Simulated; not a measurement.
Ag:
```yaml
crystal:
  lattice:
    - [2.78915, 0.00000, 0.00000]
    - [-1.39457, 2.41547, 0.00000]
    - [0.00000, 0.00000, 26.00000]
  atoms:
    - { symbol: Ag, position: [0.00000, 0.00000, 0.50000] }
```
The layer is periodic in x and y and isolated along z.

In-plane strain on the PBE-relaxed layer, atoms relaxed; plane-wave PAW PBE. Strained cells keep their symmetry and size, so buckling under compression is not allowed; words on stability below refer to the unstrained layer. All rows use a 24 × 24 k-mesh with 0.1 eV Gaussian smearing. The density of states on a 42 × 42 mesh puts the unstrained layer's Fermi level at -4.62 eV instead of -4.54 eV, so the absolute work functions are less certain than their second decimal suggests.

| strain x / y (%) | ΔE (meV/atom) | tension xx (N/m) | tension yy (N/m) | work function (eV) |
|---|---|---|---|---|
| -4 / -4 | 61.6 | -4.16 | -4.16 | 4.40 |
| -2 / -2 | 14.1 | -1.78 | -1.78 | 4.48 |
| -1 / 0 | 1.1 | -0.51 | -0.31 | 4.53 |
| 0 / 0 | 0.0 | -0.01 | -0.01 | 4.54 |
| 1 / 0 | 0.9 | 0.44 | 0.27 | 4.56 |
| 2 / 2 | … | … | … | … |
| 4 / 4 | … | … | … | … |

**Question.** What belongs in the gaps?

**Answer.** 
- 2 / 2, ΔE (meV/atom): 11.5
- 2 / 2, tension xx (N/m): 1.29
- 2 / 2, tension yy (N/m): 1.29
- 2 / 2, work function (eV): 4.60
- 4 / 4, ΔE (meV/atom): 42.5
- 4 / 4, tension xx (N/m): 2.23
- 4 / 4, tension yy (N/m): 2.23
- 4 / 4, work function (eV): 4.64

Space group P6/mmm (flat triangular-type). The layer was typed in or built on a layer type; whether it exists free-standing was not checked. It is flat by the symmetry kept. The cell was relaxed with PBE under the symmetry of its start; its stability against distortions is not shown here. The run is not spin-polarised. Spin–orbit coupling is left out wherever it is not named.

Potentials: the later of the program's two PAW sets.
